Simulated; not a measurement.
**A N vacancy next to a N vacancy in β-Si3N4, 40 atoms, charge 0**

Computed with an electronic-structure code, DFT, PBEsol, PAW, plane waves.

Command:

```sh
dft run in.yaml --threads 2 --pin off --max-ram 30400MiB --runs-dir r --events-out ev --progress --plain --backend cuda --devices 0, --max-vram 18GiB
```

The input less its lattice and atoms (starting moments on atoms near the defect: 2 μB in all):

```yaml
crystal:
  symmetry: { detect: false }
kpoints:
  mp_grid: { grid: [1, 1, 1], shift: [0.25, 0.25, 0.25] }
hamiltonian:
  xc: pbesol
magnetization:
  spin_polarized: true
scf:
  occupations: { method: fermi_dirac, width: 0.01 }
relax:
  f_tol: 0.03
  max_steps: 80
  escape_saddle: false
  adjacent_minimum: "off"
output:
  forces: true
  eigenvalues: true
  populations: true
```

Start:

```
Si N
1.0
     7.62472    0.00000    0.00000
    -3.81236    6.60320    0.00000
     0.00000    0.00000    8.73130
Si N
18 22
Direct
  0.17298 0.76794 0.08761
  0.17354 0.77088 0.41920
  0.17045 0.76411 0.74796
  0.23089 0.40827 0.08523
  0.23165 0.40403 0.41283
  0.23211 0.41192 0.75108
  0.59061 0.82812 0.08448
  0.59022 0.82171 0.41417
  0.59253 0.82881 0.75200
  0.83457 0.23258 0.25047
  0.82740 0.23032 0.58231
  0.82797 0.23375 0.91370
  0.76548 0.59643 0.24961
  0.76737 0.59184 0.58123
  0.77155 0.59079 0.91426
  0.40486 0.17769 0.25010
  0.40870 0.17243 0.58330
  0.40563 0.16705 0.91504
  0.33527 0.66615 0.08034
  0.32828 0.66448 0.74813
  0.66875 0.33337 0.25250
  0.66701 0.33338 0.58407
  0.66963 0.33820 0.91192
  0.33351 0.03155 0.08386
  0.32940 0.03203 0.41794
  0.32732 0.03203 0.75102
  0.97104 0.30459 0.08415
  0.96745 0.30252 0.41411
  0.97167 0.30153 0.74706
  0.70268 0.66976 0.07896
  0.69971 0.67162 0.75211
  0.67560 0.97820 0.25001
  0.67463 0.97323 0.58532
  0.67398 0.97130 0.91683
  0.02971 0.69999 0.24766
  0.02801 0.69854 0.58551
  0.03023 0.69836 0.91629
  0.30525 0.33040 0.25310
  0.29845 0.32791 0.58328
  0.30129 0.33434 0.91627
```

Steps:

| step | energy less the first (eV) | largest force component (eV/Å) |
| --- | --- | --- |
| start | 0.000 | 2.476 |
| 1 | -1.213 | 1.426 |
| 2 | -1.614 | 1.037 |
| 3 | -1.713 | 0.456 |
| 4 | -1.741 | 0.201 |
| 5 | -1.752 | 0.106 |
| 6 | -1.755 | 0.041 |
| 7 | -1.756 | 0.033 |
| 8 | -1.756 | 0.035 |
| 9 | -1.756 | 0.024 |

A structure on the way, about -1.75 eV from the start:

```
Si N
1.0
     7.62472    0.00000    0.00000
    -3.81236    6.60320    0.00000
     0.00000    0.00000    8.73130
Si N
18 22
Cartesian
  -1.6303 5.1012 0.7298
  -1.5498 4.9522 3.6359
  -1.6367 5.1011 6.5364
  0.2111 2.7003 0.7446
  0.2148 3.0452 3.6375
  0.2075 2.7011 6.5277
  1.4151 5.4247 0.7542
  1.4295 5.3177 3.6404
  1.4060 5.4277 6.5234
  5.4412 1.5256 2.2157
  5.4335 1.5300 5.0583
  5.4226 1.5031 8.0026
  3.6248 3.8713 2.2844
  3.6104 3.8799 4.9820
  3.5962 3.8998 8.0011
  2.3864 1.1635 2.2090
  2.3829 1.1649 5.0605
  2.4125 1.1829 8.0000
  -0.0216 4.4282 0.7993
  -0.0285 4.4287 6.4624
  3.8140 2.1514 2.1785
  3.8062 2.1589 5.0831
  3.8263 2.1835 7.9980
  2.3396 0.2349 0.7308
  2.3861 0.1465 3.6357
  2.3390 0.2356 6.5382
  6.2679 1.9510 0.7327
  6.2616 2.0640 3.6378
  6.2641 1.9537 6.5402
  2.8017 4.3860 0.7686
  2.7927 4.3871 6.5071
  1.4869 6.3669 2.2224
  1.4731 6.3721 5.0567
  1.4142 6.3627 8.0054
  -2.4582 4.6295 2.1728
  -2.4671 4.6333 5.0945
  -2.4450 4.6266 7.9998
  1.0340 2.2969 2.2222
  1.0319 2.2978 5.0500
  1.0276 2.2440 8.0003
```

End:

```xyz
40
Lattice="7.6247 0.0000 0.0000 -3.8124 6.6032 0.0000 0.0000 0.0000 8.7313" Properties=species:S:1:pos:R:3 pbc="T T T"
Si   -1.6295    5.1003    0.7250
Si   -1.5598    4.9585    3.6333
Si   -1.6406    5.0995    6.5324
Si    0.2133    2.7010    0.7460
Si    0.2172    3.0411    3.6420
Si    0.2075    2.7023    6.5286
Si    1.4158    5.4230    0.7566
Si    1.4170    5.3166    3.6612
Si    1.4025    5.4315    6.5253
Si    5.4481    1.5145    2.2184
Si    5.4330    1.5383    5.0600
Si    5.4217    1.5058    8.0049
Si    3.6288    3.8663    2.2754
Si    3.5937    3.8863    4.9756
Si    3.5942    3.8985    7.9968
Si    2.3923    1.1639    2.2073
Si    2.3863    1.1647    5.0611
Si    2.4098    1.1810    7.9988
N    -0.0221    4.4285    0.7958
N    -0.0312    4.4301    6.4582
N     3.8234    2.1447    2.1726
N     3.8045    2.1651    5.0797
N     3.8240    2.1822    7.9967
N     2.3355    0.2344    0.7297
N     2.3991    0.1490    3.6338
N     2.3393    0.2337    6.5377
N     6.2715    1.9477    0.7358
N     6.2735    2.0522    3.6388
N     6.2611    1.9613    6.5431
N     2.8021    4.3829    0.7653
N     2.7884    4.3894    6.5060
N     1.4930    6.3538    2.2314
N     1.4700    6.3817    5.0646
N     1.4167    6.3641    8.0090
N    -2.4565    4.6308    2.1685
N    -2.4790    4.6389    5.0882
N    -2.4461    4.6248    7.9966
N     1.0463    2.3064    2.2236
N     1.0328    2.2922    5.0549
N     1.0269    2.2441    8.0012
```

Self-consistency was reached.

Time: 36 s of wall time on one NVIDIA H100 with 2 processor threads, on a host shared with other runs; peak host memory 1.2 GiB.

Problem. How much energy did the relaxation gain, and which atom moved most?

Solution. 1.76 eV in 9 steps, from a start with small random displacements; atom 5 (Si) moved 0.38 Å, the median atom 0.07 Å (drift of the whole cell removed).

The moment started at 2 μB and ended at 0.0 μB; no other spin state is shown. The program warned that the state may not be the lowest. The one k point has no symmetry partners, which can distort the end along one axis.
